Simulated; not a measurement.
VO₂:
```
CELL_PARAMETERS angstrom
      4.54111     0.00000     0.00000
      0.00000     4.54111     0.00000
      0.00000     0.00000     2.83159
ATOMIC_POSITIONS crystal
  V  0.00000 0.00000 0.00000
  V  0.50000 0.50000 0.50000
  O  0.30027 0.30027 0.00000
  O  0.69973 0.69973 0.00000
  O  0.19973 0.80027 0.50000
  O  0.80027 0.19973 0.50000
```
The run is spin-polarised; directions of the spins, atom by atom: ↓ ↓ 0 0 0 0.

Relaxed with r²SCAN.

Question: Tabulate the valence density and the electron localisation function along the shortest V–O contact (1.91 Å), the unnamed program at the r²SCAN level (PAW).

Answer: 

```
distance from V (Å)  density (e/Å³)   ELF
-------------------  --------------  ----
0.19                          14.37  0.70
0.29                          11.84  0.72
0.38                           9.00  0.71
0.48                           6.30  0.67
0.57                           4.08  0.58
0.67                           2.43  0.43
0.76                           1.38  0.27
0.86                           0.88  0.18
0.96                           0.77  0.21
1.05                           0.88  0.41
1.15                           1.13  0.67
1.24                           1.59  0.79
1.34                           2.33  0.81
1.43                           3.40  0.79
1.53                           4.75  0.71
1.62                           6.19  0.58
1.72                           7.47  0.42
```

The density is the valence pseudo-density with augmentation charge, so density and ELF within about 1 Å of a nucleus are not all-electron values.

Space group P4_2/mnm (rutile). This is a known high-temperature phase of the composition, computed here at zero pressure and temperature. The r²SCAN relaxation kept the symmetry of its start; whether a distortion lowers the energy is not shown. Magnetic state: ferromagnetic, chosen from 5 collinear starts compared on coarse meshes (ties went to the first, and starts can fall back to one state), not a proven ground state. Other orbital occupations within this spin state were not tried. No Hubbard U is applied.

Potentials: the earlier of the program's two PAW sets. The files were generated under PBE; for other functionals the program regenerates the frozen cores, and for LDA and PBEsol the local potential too.
